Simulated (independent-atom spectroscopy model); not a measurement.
Simulated: angle-resolved photoelectron peak ratio of a uniform film on a substrate, with effective attenuation lengths from TPP-2M inelastic mean free paths (nominal band gaps) corrected for elastic scattering by the single-scattering albedo, Dirac-Hartree-Slater cross sections, magic-angle geometry in the dipole approximation. Angles are from the surface normal. Film CuO (5.83 g/cm³) on Si (2.33 g/cm³), photon energy 1253.6 eV, peaks Cu 2p3/2 (film) and Si 2s (substrate).

Attenuation lengths: 0.644 nm for the film peak in the film, 1.72 nm for the substrate peak in the film and 2.33 nm in the substrate.

Question: The model is R = R∞·[1 − exp(−d/(L_f cos θ))]/exp(−d/(L_s cos θ)), with L_f and L_s the lengths of the film and substrate peaks in the film, and R∞ = 4.512 the ratio of the two bulk signals. How thick is the film?

```
emission angle (°)  film/substrate ratio
                 0                  12.9
                10                  13.2
                20                  14.0
                30                  15.6
                40                  18.7
                45                  21.2
                50                  24.9
                55                  30.8
```

Answer: d = 1.9 nm. At normal emission 1 − exp(−d/L_f) = 0.948 and exp(−d/L_s) = 0.331, which gives R ≈ 12.9.
